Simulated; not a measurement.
# How the functional changes PaF2 (fluorite start)

The compound was started in one structure type and brought to zero pressure at each level (plane-wave PAW code unnamed, Gaussian smearing of 0.05 eV, scalar-relativistic unless SOC, spin–orbit coupling, is named). PBE+U (3 eV): U_eff = 3 eV on Pa 5f.

The structure was built from a prototype; whether the compound forms in it isn't claimed.

The cell at PBEsol (neighbours within 15 % of each site's shortest distance, so a longer bond may be listed from one end only): It takes space group Fm-3m (No. 225, cubic). The conventional cell has a = 5.685 Å, b = 5.685 Å, c = 5.685 Å, α = 90.00°, β = 90.00°, γ = 90.00°. Pa (site symmetry m-3m) is surrounded by 8 F at 2.46 Å. F (site symmetry -43m) is surrounded by 4 Pa at 2.46 Å.

```csv
level,cutoff (eV),k-mesh,final group,a (Å),V (Å³/atom),gap (eV),B0 (GPa),E_f (eV/atom),largest moment (μB),moments
PBEsol,420,10×10×10,Fm-3m,5.685,15.31,metal,121,-2.45,0.93,parallel
PBE,420,10×10×10,Fm-3m,5.786,16.15,metal,–,-2.46,1.04,parallel
```

Estimate the row for PBE+U (3 eV) (420 eV, 8×8×8 mesh).

final group Fm-3m, a (Å) 6.001, V (Å³/atom) 18.01, gap (eV) metal, B0 (GPa) 77, largest moment (μB) 1.81, moments parallel (†).

Volumes against PBE: PBEsol −5.2 %, PBE+U (3 eV) +11.5 %. PBEsol < PBE is the usual order of volumes: a stronger gradient correction lowers the energy of inhomogeneous, expanded densities and so lengthens the bonds (here 1.8 % in length from PBEsol to PBE, a third of the change in volume). With the Hubbard U the volume changes by +11.5 %, the largest moment goes from 1.04 to 1.81 μB and no gap opens; the U localises the open shell and draws it out of the bonding, which widens the cell. The functionals agree on the formation energy within the error of about 0.01 to 0.02 eV/atom.

† A lower electronic state or magnetic order may exist, which would shift these entries. The magnetic order is the one that the runs kept or chose among a few; it needn't be the lowest. Spin–orbit coupling is left out, which matters for the heaviest elements here. The moments of Pa are spin moments without spin–orbit coupling; the orbital moment opposes the spin and is often the larger, so measured totals differ in size and sign. The PAW datasets are PBE ones. E_f is the formation energy from the elements run alike, at 0 K, without zero-point energy or any correction for the binding of gas molecules; it is good to about 0.01 eV/atom as a calculation, less where an element has an open f shell.

All runs used the PAW datasets of the set soft_2.

Timing: 21 of the runs behind this (inputs of 3 atoms) needed 1.1 to 50 s of wall time each (median 9.8 s), on 2 to 4 threads of AMD EPYC 9R45 (Zen 5) or Arm Neoverse N1 (where recorded). Among them: PBEsol single point (4 runs), 1.1 to 1.4 s each on 4 threads; PBE single point (7 runs), 9 to 11 s each on 2 threads; PBE+U single point (7 runs), 23 to 28 s each on 2 threads. Launch command of the longest: `dft run input.yaml --threads 2 --pin off --max-ram 3072MiB --backend cpu --events-out ev --progress --plain --runs-dir out`. The times give a sense of scale, and aren't a controlled comparison. Some hosts were shared, so the times are rough. The program was a development build.
